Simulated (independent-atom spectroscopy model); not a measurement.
**X-ray reflectivity of Sn / Ta / PbS / B₄C / Si**

Simulated: specular X-ray reflectivity by Parratt recursion with Névot-Croce roughness and Henke factors; no beam divergence or background; θ is the grazing angle of incidence, not 2θ. Photon energy 8047.8 eV; layers from the top.

| layer | density (g/cm³) | thickness (nm) | roughness of its top (nm) |
| --- | --- | --- | --- |
| Sn | 6.48 | 1.89 | 0.18 |
| Ta | 16.01 | 6.21 | 0.63 |
| PbS | 7.59 | 1.84 | 0.29 |
| B₄C | 2.17 | 11.7 | 0.52 |
| Si | 2.33 | substrate | 0.93 |

```
θ (°)  log₁₀ R
  0.1    -0.02
 0.15    -0.03
  0.2    -0.04
 0.25    -0.06
  0.3    -0.08
 0.35    -0.11
  0.4    -0.17
 0.45    -0.25
  0.5    -0.37
 0.55    -0.57
  0.6    -0.89
 0.65    -1.36
  0.7    -2.06
 0.75    -3.39
  0.8    -3.05
 0.85    -2.58
  0.9    -2.49
 0.95    -2.59
    1    -2.80
 1.05    -3.09
  1.1    -3.47
 1.15    -3.93
  1.2    -4.18
 1.25    -4.00
  1.3    -3.79
 1.35    -3.64
  1.4    -3.56
 1.45    -3.56
  1.5    -3.64
 1.55    -3.82
  1.6    -4.13
 1.65    -4.73
  1.7    -5.46
 1.75    -4.48
  1.8    -4.03
 1.85    -3.79
  1.9    -3.68
 1.95    -3.66
    2    -3.72
 2.05    -3.85
  2.1    -4.09
 2.15    -4.48
  2.2    -5.26
 2.25    -5.66
  2.3    -4.78
 2.35    -4.42
  2.4    -4.25
 2.45    -4.19
  2.5    -4.21
 2.55    -4.32
  2.6    -4.51
 2.65    -4.82
  2.7    -5.34
 2.75    -6.25
  2.8    -5.68
 2.85    -5.17
  2.9    -4.93
 2.95    -4.81
    3    -4.79
 3.05    -4.84
```

The reflectivity stays below one half from 0.5° on. Away from its ends the grid shows 5 minima deeper than 0.02 in log₁₀ R, and log₁₀ R is -4.8 at 3.05°.
